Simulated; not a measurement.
Consider the following.

CaCd2Sb2:
```
CaCd2Sb2
1.0
    4.68143     0.00000     0.00000
   -2.34071     4.05424     0.00000
    0.00000     0.00000     7.62558
Ca Cd Sb
1 2 2
Cartesian
  0.00000   0.00000   0.00000
  0.00000   2.70282   4.80447
  2.34071   1.35141   2.82111
  0.00000   2.70282   1.81576
  2.34071   1.35141   5.80981
```

This is the r²SCAN-relaxed structure. Tensor components refer to the Cartesian frame of this cell.

Question: All from DFT-r²SCAN with PAW potentials, unless another level is named. Predict the hole effective mass, band 2 of 2 at the edge.

Answer: 0.067 along x, 0.51 along z (mₑ).

Question: And the gap with spin–orbit coupling?

Answer: 0.31 eV.

Question: Predict the band gap.

Answer: 0.52 eV (indirect).

Question: Next, the formation energy from the elements (no fitted shifts)?

Answer: -0.59 eV/atom.

Question: Predict the valence-band maximum.

Answer: at Γ.

Space group P-3m1. The workflow started from a Materials Project entry (that database holds measured and hypothetical structures alike); the Crystallography Open Database files this formula in space group No. 164, but the cells were not matched. Its standing as an ambient phase is unchecked. The cell was relaxed with r²SCAN under the symmetry of its start; its stability against distortions is not shown here. The references are the lowest solids computed at this level, not always the standard phases. Spin–orbit coupling is left out wherever it is not named.

Potentials: the later of the program's two PAW sets.
